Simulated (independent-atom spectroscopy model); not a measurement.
Simulated: angle-resolved photoelectron peak ratio of a uniform film on a substrate, with effective attenuation lengths from TPP-2M inelastic mean free paths (nominal band gaps) corrected for elastic scattering by the single-scattering albedo, Dirac-Hartree-Slater cross sections, magic-angle geometry in the dipole approximation. Angles are from the surface normal. Film CuO (5.93 g/cm³) on GaN (6.15 g/cm³), photon energy 1486.7 eV, peaks Cu 2p3/2 (film) and Ga 2p3/2 (substrate).

Attenuation lengths: 0.961 nm for the film peak in the film, 0.708 nm for the substrate peak in the film and 0.707 nm in the substrate.

Q: The model is R = R∞·[1 − exp(−d/(L_f cos θ))]/exp(−d/(L_s cos θ)), with L_f and L_s the lengths of the film and substrate peaks in the film, and R∞ = 1.078 the ratio of the two bulk signals. How thick is the film?

```csv
emission angle (°),film/substrate ratio
0,11.6
10,12.1
20,13.9
30,17.9
40,27.1
45,36.4
50,53.1
55,87.0
```

A: d = 1.8 nm. At normal emission 1 − exp(−d/L_f) = 0.846 and exp(−d/L_s) = 0.0788, which gives R ≈ 11.6.
